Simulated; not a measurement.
GdSe:
```yaml
crystal:
  lattice:
    - [0.00000, 2.91054, 2.91054]
    - [2.91054, 0.00000, 2.91054]
    - [2.91054, 2.91054, 0.00000]
  atoms:
    - { symbol: Gd, position: [0.00000, 0.00000, 0.00000], spin: 7.1 }
    - { symbol: Se, position: [0.50000, 0.50000, 0.50000], spin: 0.0 }
```

Relaxed with r²SCAN.

Task: Map the electron localisation function on the plane through (0.000, 0.000, 0.000) spanned by u = [1, 0, 0] and v = [0, 1, -1] in lattice vectors, from the unnamed program at the r²SCAN level (PAW).

Result: x is the fraction of u, y of v (the angle between them is 90°; rows are the nearest grid lines); atoms in the plane: Gd at (0.00, 0.00), Se at (0.50, 0.50).
```
| -%@@*:        :*@@%- |
|-+@@@*.   ..   .*@@@+-|
|%@@@%=   :--:   =%@@@%|
|@@@%*:  :+**+:  :*%@@@|
|@@%*:  -*#%%#*-  :*%@@|
|**=:  -*%%@@%%*-  :=**|
|:..  -*%@@@@@@%*-  ..:|
|    -*%@@@%%@@@%*-    |
|   :*%@@%#**#%@@%*:   |
|  :+#%@@#=::=#@@%#+:  |
| .-*%@@%*:  :*%@@%*-. |
| .-*%@@%*:  :*%@@%*-. |
|  :+#%@@#=::=#@@%#+:  |
|   :*%@@%#**#%@@%*:   |
|    -*%@@@%%@@@%*-    |
|:..  -*%@@@@@@%*-  ..:|
|**=:  -*%%@@%%*-  :=**|
|@@%*:  -*#%%#*-  :*%@@|
|@@@%*:  :+**+:  :*%@@@|
|%@@@%=   :--:   =%@@@%|
|-+@@@*.   ..   .*@@@+-|
| -%@@*:        :*@@%- |
```
Scale: ten equal steps from 0.065 (start of ' ') to 0.843 (end of '@'), in the order ' .:-=+*#%@'; x runs from 0.000 to 1.00, y from 0.000 (bottom) to 1.00 (top).

The density is the valence pseudo-density with augmentation charge, so density and ELF within about 1 Å of a nucleus are not all-electron values.

Space group Fm-3m (rock salt). The workflow started from an entry of the Crystallography Open Database (COD). Its standing as an ambient phase is unchecked. The cell was relaxed with r²SCAN under the symmetry of its start; whether a distortion lowers the energy is not shown. Magnetic state: ferromagnetic, the only order run, not a proven ground state. The cell computed holds one magnetic atom, so no antiferromagnetic order was within reach. The 4f shell is in the valence, and the state reached may lie above the lowest one. Other orbital occupations within this spin state were not tried. No Hubbard U is applied. Spin–orbit coupling is left out wherever it is not named.

Potentials: the later of the program's two PAW sets.
